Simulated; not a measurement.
# K$_{2}$NaYBr$_{6}$ in the program, settings compared

The command:

```bash
dft run input.yaml --threads 1 --pin off --max-ram 2560MiB --backend cpu --events-out ev --progress --plain --runs-dir out
```

Input:

```yaml
crystal:
  lattice:
    - [0.0, 5.555476, 5.555476]
    - [5.555476, 0.0, 5.555476]
    - [5.555476, 5.555476, 0.0]
  atoms:
    - { symbol: Na, position: [0.5, 0.5, 0.5] }
    - { symbol: Br, position: [0.7554, 0.2446, 0.2446] }
    - { symbol: Br, position: [0.2446, 0.7554, 0.2446] }
    - { symbol: Br, position: [0.2446, 0.7554, 0.7554] }
    - { symbol: Br, position: [0.7554, 0.2446, 0.7554] }
    - { symbol: Br, position: [0.2446, 0.2446, 0.7554] }
    - { symbol: Br, position: [0.7554, 0.7554, 0.2446] }
    - { symbol: "Y", position: [0.0, 0.0, 0.0] }
    - { symbol: K, position: [0.25, 0.25, 0.25] }
    - { symbol: K, position: [0.75, 0.75, 0.75] }
  symmetry: { tolerance: 0.0003 }
kpoints:
  mp_grid: { grid: [3, 3, 3], shift: [0, 0, 0] }
magnetization:
  spin_polarized: false
scf:
  occupations: { method: fermi_dirac }
hamiltonian:
  pseudopotentials: { kind: paw }
  xc: r2scan
basis:
  ecutwfc: 500
output:
  forces: true
  stress: true
  eigenvalues: true
```

Origin of the cell: a known structure type with other elements, at an estimated volume, so it need not be a known compound.

The smearing width isn't typed, so it takes its default of 0.1 eV.

Output of this run (shortened):

```
Pseudopotentials: kind: paw
Pseudopotential: Na, paw, valence charge 9, recommended cutoff 500 eV (meta_gga), Na.paw
Pseudopotential: Br, paw, valence charge 7, recommended cutoff 500 eV (meta_gga), Br.paw
Pseudopotential: Y, paw, valence charge 11, recommended cutoff 500 eV (meta_gga), Y.paw
Pseudopotential: K, paw, valence charge 9, recommended cutoff 500 eV (meta_gga), K.paw
Functional definition: r2SCAN
  exchange = r2scan_x(k0 = k0, k1 = k1, a1 = a1)
  correlation = r2scan_c
Crystal: 10 atoms, lattice volume = 342.921 Å³
Basis set: ecut = 500 eV, 8657 PW (Γ), exchange–correlation on 240×240×240 points (64 copies of the dense FFT grid, shifted against one another)
Bands: 50, of which v1, the nominal top of the filled ones, is band 40 counted from 1 (39 counted from 0)
[… 15 lines left out …]
Initial density: superposition of atomic densities (neutral atoms: chi_scale 0, normalization atom), corrected by the library's trained network
Functional: x = r2scan, c = r2scan; τ floored in thin density (d = 2e-4 eV/Å³)
SCF iter   1: F=—  HF=-25210.317810 eV  Δρ=3.63e-3  dr2=7.68e-2  dr2_τ=2.67e-2
SCF iter   2: F=—  HF=-25210.374212 eV  Δρ=1.45e-3  dr2=6.49e-3  dr2_τ=1.04e-3  defer=10
SCF iter   3: F=—  HF=-25210.374759 eV  Δρ=4.90e-4  dr2=5.91e-4  dr2_τ=3.83e-5  defer=10
SCF iter   4: F=—  HF=-25210.374958 eV  Δρ=9.04e-5  dr2=2.42e-5  dr2_τ=2.68e-6  defer=10
SCF iter   5: F=—  HF=-25210.375249 eV  Δρ=1.82e-5  dr2=1.24e-6  dr2_τ=1.16e-7  defer=10
SCF iter   6: F=-25210.375250 eV  HF=-25210.375250 eV  Δρ=4.75e-6  dr2=5.69e-8  dr2_τ=1.07e-8
SCF 1 converged in 6 iterations: F = -25210.375250 eV  dr2 = 5.69e-8
SCF converged after 6 iterations
Free energy (F): -25210.375250 eV
Harris-Foulkes:  -25210.375250 eV  (|F-HF|=4.73e-8)
Internal energy: -25210.375250 eV  (E = F + TS)
E sigma→0 (E₀):  -25210.375250 eV
Fermi energy:    3.889129 eV
--- Per-component energies (eV) ---
  E_band       = -813.812544
  E_kinetic    = 1742.519261
  E_local      = -5068.620908  (includes V_loc(G=0)·N_el)
  E_nonlocal   = 610.518279
  E_hartree    = 1693.940338
  E_xc         = -1983.102862
  E_vxc        = -1345.815164  (∫ρ·V_xc dr)
  E_paw        = -18305.623261  (= ΣΔE_a)
  E_vpaw       = -215.751742  (= ΣTr[D̂ρ^β])
  E_aug_tail   = -0.000009  (compensation charges beyond the density's cutoff)
  E_vtau       = 75.454742  (kinetic-family band-sum trace: ∫τ·v_τ [+ j·A + Jᵃ·Aᵃ] dr)
  E_ewald      = -3898.484335
  E_core_change = -1.521753  (= ΣΔE_core)
  E_smearing   = -0.000000  (= −TS)
  Σ components = -25210.375250   (vs F -25210.375250, Δ=0.00e0)
--- Forces (eV/Å), atoms counted from 1 ---
  atom   1  Na     0.000000    -0.000000    -0.000000
  atom   2  Br     0.412056    -0.000000     0.000000
[… 3 lines left out …]
  atom   6  Br    -0.000000     0.000000     0.412056
  atom   7  Br    -0.000000     0.000000    -0.412056
  atom   8  Y     -0.000000    -0.000000    -0.000000
  atom   9  K      0.000000     0.000000    -0.000000
  atom  10  K     -0.000000    -0.000000    -0.000000
  max |Σ_I F_I| component: 2.22e-16 eV/Å
--- Stress (GPa, compression-positive) ---
        1.042410       0.000000       0.000000
       -0.000000       1.042410      -0.000000
       -0.000000       0.000000       1.042410
  P = ⅓ Tr σ = 1.0424 GPa (10.424 kbar)
```

The same input was run again with these changes:

1. `hamiltonian.hubbard` default → { sites: [{ species: "Y", l: d, u_eff: 6.0 }], double_counting: fll }; `basis.xc_grid` default → 4
2. `scf.lower_state_search` default → "off"; `scf.occupations.method` fermi_dirac → methfessel_paxton; `scf.occupations.width` default → 0.3
3. `scf.eigensolver.kind` default → davidson; `basis.precision` default → f64
4. `hamiltonian.xc` r2scan → pbe

```
 run        end  SCF iterations  P (GPa)  max force component (eV/Å)  moment (μB)  ΔE(σ→0) (meV/atom)
base  converged               6     1.04                       0.412            –                   0
   1  converged               8     2.48                       0.940            –                   –
   2  converged               6     1.04                       0.412            –                0.00
   3  converged               6     1.04                       0.412            –                0.00
   4  converged               7     1.63                       0.377            –                   –
```

Energies are compared only where functional, datasets, charge and starting cell are the same.

Run 2: wide smearing.

Time of the base run: 13 s on 1 thread of Arm Neoverse V2, with other jobs on the host, peak memory 1.5 GiB, from the program's own first density.
